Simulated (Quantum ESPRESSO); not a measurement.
**An isovalent swap in Si: field gradients**

Host, cell and atoms relaxed with PBE and no dispersion term (field gradients by the PAW reconstruction of the field gradient on a scalar-relativistic PBE ground state (a modified build of Quantum ESPRESSO, JTH datasets), 20 Ha, k-mesh 4×4×4 through Γ):

```json
[
 {"site": "Si1 (atoms 1, 3, 5, 7)", "site symmetry": "3m", "Vzz (a.u.)": "under 0.02", "η_Q": "–", "∣C_Q∣ (MHz)": "–"},
 {"site": "Si2 (atoms 2, 4, 6)", "site symmetry": "-42m", "Vzz (a.u.)": "under 0.02", "η_Q": "–", "∣C_Q∣ (MHz)": "–"},
 {"site": "Si3 (atom 8)", "site symmetry": "-43m", "Vzz (a.u.)": "0", "η_Q": "–", "∣C_Q∣ (MHz)": "–"}
]
```

Its cell: a = b = c = 5.471 Å, α = β = γ = 90.00°.

Changed cell (atom 1 is the new one; 20 Ha, k-mesh 4×4×4 through Γ):

```
GeSi7
1.0
    5.50059     0.00000     0.00000
    0.00000     5.50059     0.00000
    0.00000     0.00000     5.50059
Ge Si
1 7
Direct
  0.25000   0.75000   0.25000
  0.99697   0.00303   0.50303
  0.25000   0.25000   0.75000
  0.99697   0.49697   0.99697
  0.75000   0.75000   0.75000
  0.50303   0.00303   0.99697
  0.75000   0.25000   0.25000
  0.50303   0.49697   0.50303
```
The cell was made here from a computed Materials Project entry: one of 8 Si replaced by Ge, cell and atoms relaxed (PBE without dispersion, pw.x of Quantum ESPRESSO, symmetry kept). The parent is Si in Fd-3m; whether this form has been observed was not checked. The swapped cell is a model, not a known phase. Stability against distortions was not tested.

Quadrupole moments taken as inputs (sizes, barn, from the tables of PySCF and pymatgen): ⁷³Ge 0.196.

Convention: |Vzz| is the largest principal value, η_Q = (Vxx − Vyy)/Vzz, |C_Q| = |eQVzz/h|. Cores are frozen. Against all-electron runs on small test molecules, this scheme's |Vzz| missed by −6 % on Si. Static lattice: thermal averaging is not included.

Q: What do the sites of the changed cell show?

A: 
```tsv
site	distance to atom 1 (Å)	Vzz (a.u.)	η_Q	∣C_Q∣ (MHz)
Ge (atom 1)	–	0	–	0
Si1 (atoms 2, 4, 6, 8)	2.41	0.059	0.00	–
Si2 (atoms 3, 5, 7)	3.89	under 0.02	–	–
```
The swap repeats in every cell, so this is an ordered compound and not a dilute impurity.
